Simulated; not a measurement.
# Cm (hcp)

Computed with an electronic-structure code (plane waves, PAW, 420 eV cutoff): PBE, scalar-relativistic, collinear spin, 14×14×8 k-mesh, Gaussian smearing of 0.05 eV. The datasets are the program's generated set soft_2.

```yaml
crystal:
  lattice:
    - [3.55120, 0.00000, 0.00000]
    - [-1.77560, 3.07543, 0.00000]
    - [0.00000, 0.00000, 5.69998]
  atoms:
    - { symbol: Cm, position: [0.33333, 0.66667, 0.75000] }
    - { symbol: Cm, position: [0.66667, 0.33333, 0.25000] }
```

At room temperature and ambient pressure Cm is dhcp.

The geometry is fixed. Moments are started on Cm in several ways. Signs follow the order of those atoms. q is the propagation vector of an order in a doubled cell, in units of this cell's reciprocal vectors; doubled cells take an equivalent mesh or are counted from a ferromagnetic run in the same cell, unless said otherwise. Energies count from the first row, the state in which the cell was relaxed.

The starts:
- ferromagnetic
- no spin polarisation
- antiferromagnetic in the cell, signs +-
- antiparallel, q = (0, 0, 1/2), signs ++--
- antiparallel, q = (0, 1/2, 0), signs ++--

Problem. Which start ends lowest?

Solution. Lowest: antiferromagnetic in the cell, signs +-.

```
                                    start  largest typed moment (μB)  ΔE (meV/atom)  gap on the mesh (eV)  P (GPa)  final spin moments (μB)
                            ferromagnetic                       7.52            0.0                 metal      0.0                  Cm 6.86
                     no spin polarisation                       0.00         4336.8                 metal    -14.8                     none
  antiferromagnetic in the cell, signs +-                       7.00         -103.8                 metal     -0.7           Cm 7.00, -7.00
antiparallel, q = (0, 0, 1/2), signs ++--                       7.00          -23.0                 metal      0.1           Cm 6.92, -6.92
antiparallel, q = (0, 1/2, 0), signs ++--                       7.00          -80.9                 metal     -0.2           Cm 6.97, -6.97
```

The program noted a lower state or an instability beside: ferromagnetic; antiparallel, q = (0, 0, 1/2), signs ++--; antiparallel, q = (0, 1/2, 0), signs ++--. The lower rows of the table may be what it saw.

The doubled cells keep the moments of one cell parallel, so none builds on the lowest order.

The cell was relaxed in the state of the first row, and its shape doesn't suit: antiferromagnetic in the cell, signs +- (uneven stress of 1.2 GPa).

The row without spin polarisation prices the pairing of the open shell's electrons, not a magnetic ordering energy.

Relaxed again in its lowest state, the crystal takes 30.43 Å³/atom against the 31.13 of these rows, with moments up to 6.95 μB, and lies 109 meV/atom under the first row.

Only orders that fit these small cells were tried, so the real crystal's order may be another.

Without a U the 5f levels of Cm lie too near the Fermi level, so their share of the states there, and what hangs on it, is overstated. No spin–orbit coupling, a notable omission for heavy elements. Site moments are of spin, integrated over atomic spheres.

A lower state of the open shells can't be excluded.

Timing: 7 of the runs behind this (inputs of 2 to 4 atoms) took 11 s to 2.9 min of wall time each (median 74 s), on 2 threads (processor not recorded). Among them: PBE single point (5 runs, 2 to 4 atoms), 11 s to 2.5 min each; PBE fixed-volume relaxation (2 atoms), 74 s. Launch command: `dft run input.yaml --threads 2 --pin off --max-ram 2662MiB --backend cpu --events-out ev --progress --plain --runs-dir out`. This isn't a like-for-like benchmark. The program was a development build.
